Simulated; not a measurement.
Ti in space group P6/mmm (No. 191; Ti on 1a, Ti on 2d) at seven volumes, DFT-PBEsol with PAW potentials, shape and atoms relaxed at each. One row is withheld.

| V (Å³/atom) | P (GPa) |
|---|---|
| 14.984 | ? |
| 15.478 | 8.27 |
| 15.972 | 3.85 |
| 16.466 | 0.00 |
| 16.960 | -3.37 |
| 17.454 | -6.31 |
| 17.947 | -8.87 |

**Question.** Fit the shown pressures and predict the withheld one.

**Answer.** Third-order Birch–Murnaghan: P = (3/2)B₀(x^(7/2) − x^(5/2))[1 + (3/4)(B′ − 4)(x − 1)] with x = (V₀/V)^(2/3). Least squares on the six rows gives V₀ = 16.466 Å³/atom, B₀ = 119.9 GPa, B′ = 3.53. At V = 14.984, x = 1.0649 and P = 13.35 GPa. The run itself gave 13.33 GPa.

This is a known high-pressure phase of the composition, computed here at zero temperature, from compression to tension. Symmetry was held in the PBEsol relaxation; its stability against distortions is not shown here. No spin polarisation was allowed.

Potentials: the earlier of the program's two PAW sets. The files were generated under PBE; for other functionals the program regenerates the frozen cores, and for LDA and PBEsol the local potential too.
